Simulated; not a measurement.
Input file for the program:

Input:
```yaml
crystal:
  lattice:
    - [0.0, 2.2425362791, 2.2425362791]
    - [2.2425362791, 0.0, 2.2425362791]
    - [2.2425362791, 2.2425362791, 0.0]
  atoms:
    - { symbol: Nb, position: [0.0, 0.0, 0.0] }
    - { symbol: C, position: [0.5, 0.5, 0.5] }
kpoints:
  mp_grid: { grid: [16, 16, 16] }
  band_path:
    path:
      - [[0.0, 0.0, 0.0], [0.5, 0.0, 0.5], [0.625, 0.25, 0.625]]  # Γ-X-U
      - [[0.375, 0.375, 0.75], [0.0, 0.0, 0.0], [0.5, 0.5, 0.5], [0.5, 0.25, 0.75], [0.5, 0.0, 0.5]]  # K-Γ-L-W-X
    npoints: 18
basis: { xc_grid: 2 }
hamiltonian:
  xc: pbe
  pseudopotentials: { kind: paw }
scf:
  n_extra_bands: 8
  convergence: { dr2_threshold: 0.0000000001 }
  occupations: { method: gaussian, width: 0.05 }
checkpoint: { write: metal.run }
output:
  forces: true
  stress: true
  eigenvalues: true
  cutoff_correction: 700 eV
  dos:
    e_range: [-15.0, 12.0]
    de: 0.05
    nscf_kmesh: { grid: [24, 24, 24] }
    projected: { site_lists: { cell: [C, Nb] } }
```

Output (shortened):

```
Pseudopotential: Nb, paw, valence charge 13
Pseudopotential: C, paw, valence charge 4
Functional definition: PBE
Crystal: 2 atoms, lattice volume = 22.555 Å³
Basis set: ecut = 420 eV, 459 PW (Γ), exchange–correlation on 48×48×48 points (8 copies of the dense FFT grid, shifted against one another)
Bands: 17, of which v1, the nominal top of the filled ones, is band 9 counted from 1 (8 counted from 0)
Symmetry: 48 space group operations
Space group: Fm-3m (ITA 225), of the structure as read, at distance tolerance 2.8e-5 Å
k-points: 145 of 4096
SCF iter   1: F=—  HF=-4804.317800 eV  |F-HF|=—  |Δ(HF+E_count)|=         —  Δρ=4.67e-3  dr2=6.40e-3  ethr=1.77e-3  ⟨swp⟩=5.1  Hψ=12545  notcnv=0  defer=23
preconditioner: auto → none
SCF iter   2: F=—  HF=-4804.317091 eV  |F-HF|=—  |Δ(HF+E_count)|=   7.09e-4  Δρ=3.50e-3  dr2=3.74e-3  ethr=3.77e-5  ⟨swp⟩=1.0  Hψ=3632  notcnv=0  defer=107
SCF iter   3: F=—  HF=-4804.316399 eV  |F-HF|=—  |Δ(HF+E_count)|=   6.91e-4  Δρ=9.10e-4  dr2=2.68e-4  ethr=2.20e-5  ⟨swp⟩=1.3  Hψ=2123  notcnv=0  defer=107
SCF iter   4: F=—  HF=-4804.316337 eV  |F-HF|=—  |Δ(HF+E_count)|=   6.21e-5  Δρ=9.56e-5  dr2=1.29e-6  ethr=1.57e-6  ⟨swp⟩=1.7  Hψ=2282  notcnv=0  defer=107
SCF iter   5: F=—  HF=-4804.316336 eV  |F-HF|=—  |Δ(HF+E_count)|=   1.11e-6  Δρ=2.89e-5  dr2=1.06e-7  ethr=7.56e-9  ⟨swp⟩=2.6  Hψ=3036  notcnv=0  defer=107
SCF iter   6: F=—  HF=-4804.316336 eV  |F-HF|=—  |Δ(HF+E_count)|=   4.56e-8  Δρ=3.09e-6  dr2=2.82e-9  ethr=6.26e-10  ⟨swp⟩=2.0  Hψ=2545  notcnv=0  defer=107
SCF iter   7: F=-4804.316336 eV  HF=-4804.316336 eV  |F-HF|=0.00e0  |Δ(HF+E_count)|=  5.49e-10  Δρ=1.85e-7  dr2=2.04e-12  ethr=1.00e-12  ⟨swp⟩=6.3  Hψ=10847  notcnv=0
SCF 1 converged in 7 iterations: F = -4804.316336 eV  dr2 = 2.04e-12
NSCF: frozen V_eff on 110 k-points
NSCF: frozen V_eff on 413 k-points
SCF converged after 7 iterations
Free energy (F): -4804.316336 eV
Harris-Foulkes:  -4804.316336 eV  (|F-HF|=0.00e0)
Internal energy: -4804.315479 eV  (E = F + TS)
E sigma→0 (E₀):  -4804.315908 eV
Entropy (-TS):   -0.000857 eV (-0.428 meV/atom)
Estimated correction to a cutoff of 700 eV: -0.003440 eV
Fermi energy:    18.543652 eV
--- Per-component energies (eV) ---
  E_band       = -36.423351
  E_kinetic    = 483.856685
  E_local      = -707.021409  (includes V_loc(G=0)·N_el)
  E_nonlocal   = 143.744005
  E_hartree    = 214.909897
  E_xc         = -224.993105
  E_vxc        = -274.421149  (∫ρ·V_xc dr)
  E_paw        = -3171.278498  (= ΣΔE_a)
  E_vpaw       = -112.401292  (= ΣTr[D̂ρ^β])
  E_aug_tail   = 0.000018  (compensation charges beyond the density's cutoff)
  E_ewald      = -1543.533072
  E_smearing   = -0.000857  (= −TS)
  E_closure    =  0.000000  (closes the sum)
  Σ components = -4804.316336   (vs F -4804.316336, Δ=0.00e0)
  [band-id]    e_kinetic+e_local+e_nonlocal+2·e_hartree+e_vxc+e_vpaw+e_augmentation_tail = -36.423349   (vs E_band -36.423351, Δ=2.31e-6)
--- Forces (eV/Å), atoms counted from 1 ---
  atom   1  Nb     0.00000000     0.00000000     0.00000000
  atom   2  C      0.00000000     0.00000000     0.00000000
  max |Σ_I F_I| component: 0.0 eV/Å
--- Stress (GPa, compression-positive) ---
       -0.022364       0.000000       0.000000
        0.000000      -0.022364       0.000000
        0.000000       0.000000      -0.022364
  P = ⅓ Tr σ = -0.0224 GPa (-0.224 kbar)
--- Band table (eV; the first three rows and the last of 145) ---
  k-point 0: bands = ["-37.1744", "-12.9027", "-12.9027", "-12.9027", "5.1983", "17.2864", "17.2864", "17.2864", "18.3605", "18.3605", "18.3605", "18.9233", "18.9233", "26.0808", "28.5279", "40.5881", "40.5881"]
  k-point 1: bands = ["-37.1705", "-12.9355", "-12.9057", "-12.9057", "5.2960", "16.8261", "17.1160", "17.1160", "17.7888", "17.7888", "18.6261", "19.8593", "19.8593", "26.2674", "28.7649", "39.7615", "40.1571"]
  k-point 2: bands = ["-37.1595", "-13.0281", "-12.9144", "-12.9144", "5.5803", "15.9448", "16.3318", "16.3318", "17.8683", "17.8683", "18.9972", "21.1331", "21.1331", "26.7484", "29.4092", "38.2535", "38.9695"]
  k-point 144: bands = ["-37.0380", "-13.3993", "-13.3993", "-13.1950", "7.3304", "13.9843", "14.2255", "14.2255", "20.0948", "20.0948", "21.7633", "23.7010", "23.8661", "31.4578", "31.4578", "32.0292", "35.2424"]
```

Cost: very roughly 7 core-seconds on shared cores.

Symmetry was held in the PBE relaxation. The run is not spin-polarised. Spin–orbit coupling is left out wherever it is not named.

Potentials: the later of the program's two PAW sets.

The program is a plane-wave DFT code.
